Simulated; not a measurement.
## MoW₂S₆ (Cm) at 2 levels of theory

One geometry, relaxed with PBE; plane waves with PAW potentials, scalar-relativistic. No spin polarisation. Gaps are the least over mesh and band path; pressure is positive in compression.

```xyz
9
Lattice="2.7609 -4.7821 0.0000 2.7609 4.7821 0.0000 -1.8407 0.0000 7.4361" Properties=species:S:1:pos:R:3 pbc="T T T"
Mo    1.8405    0.0000    7.4311
W     1.8405   -3.1881    7.4311
W     1.8405    3.1881    7.4311
S     2.7595    1.5965    1.5622
S     0.0029    0.0000    1.5623
S     2.7595   -1.5965    1.5622
S     0.9188    1.5965    5.8639
S     3.6840    0.0000    5.8639
S     0.9188   -1.5965    5.8639
```

```
level  cutoff (eV)  k mesh  gap (eV)  pressure (GPa)
  PBE          420   6×6×4      1.48             0.0
```

Question: What comes out on the same cell with r2SCAN?

Answer:
```
 level  cutoff (eV)  k mesh  gap (eV)  pressure (GPa)
r2SCAN          500   6×6×4      1.56            -1.5
```

Spin-orbit coupling matters for the bands of heavy elements and is left out. The cell holds layers, chains or molecules and no dispersion correction was added, so their binding is poorly described.

It was reached by relaxing an invented guess, and it needn't be the stable form of this composition.

Wall times with 9 atoms in the input, where recorded: PBE cell relaxation, 69 s; PBE single point, 94 s; r2SCAN single point, 2.5 min. They ran on 4 threads of Intel Xeon Platinum 8259CL (Skylake/Cascade Lake). The times give a sense of scale, and aren't a controlled comparison. The hosts were shared, and the program was a development build.
